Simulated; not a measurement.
YNi₂P₂:
```yaml
crystal:
  lattice:
    - [-1.93071, 1.93071, 4.66823]
    - [1.93071, -1.93071, 4.66823]
    - [1.93071, 1.93071, -4.66823]
  atoms:
    - { symbol: Y, position: [0.00000, 0.00000, 0.00000] }
    - { symbol: Ni, position: [0.25000, 0.75000, 0.50000] }
    - { symbol: Ni, position: [0.75000, 0.25000, 0.50000] }
    - { symbol: P, position: [0.37567, 0.37567, 0.00000] }
    - { symbol: P, position: [0.62433, 0.62433, 0.00000] }
```

Relaxed with r²SCAN. Special points in fractions of this cell's reciprocal vectors: Γ (0.000, 0.000, 0.000); X (0.000, 0.000, 0.500); P (0.250, 0.250, 0.250); N (0.000, 0.500, 0.000); M (0.500, 0.500, -0.500); S (0.293, 0.707, -0.293); S0 (-0.293, 0.293, 0.293); R (-0.086, 0.086, 0.500); G (0.500, 0.500, -0.086).

Question: List the band energies nearest the Fermi level at these points for the unnamed program at the r²SCAN level (PAW).

Answer: In eV from the Fermi level; about four levels below and three above (degenerate sets whole), none deeper than 8.9 eV; points with the same levels are listed once.

```csv
k,below,above
Γ,-1.86 -1.86 -1.76 -1.20 -1.05,0.14 0.14 2.69
X,-2.06 -2.03 -0.93 -0.79,1.01 3.69 3.80
P,-2.05 -2.04 -0.85 -0.85,0.71 4.35 4.68 4.68
N,-2.59 -2.41 -2.00 -1.15,0.04 0.59 1.00
M,-1.57 -1.57 -1.33 -1.05,0.12 1.61 1.95 1.95
S,-2.40 -1.13 -1.08 -0.88,1.19 1.59 2.30
R,-2.01 -1.66 -0.93 -0.73,1.06 3.44 3.52
```

Space group I4/mmm. The first step of the workflow began from a Materials Project structure, measured or hypothetical; the Crystallography Open Database files this formula in space group No. 139, but the cells were not matched. Its standing as an ambient phase is unchecked. The r²SCAN relaxation kept the symmetry of its start; its stability against distortions is not shown here. No spin polarisation was allowed. Scalar-relativistic: spin–orbit coupling is off unless named, which matters more the heavier the elements.

Potentials: the later of the program's two PAW sets.
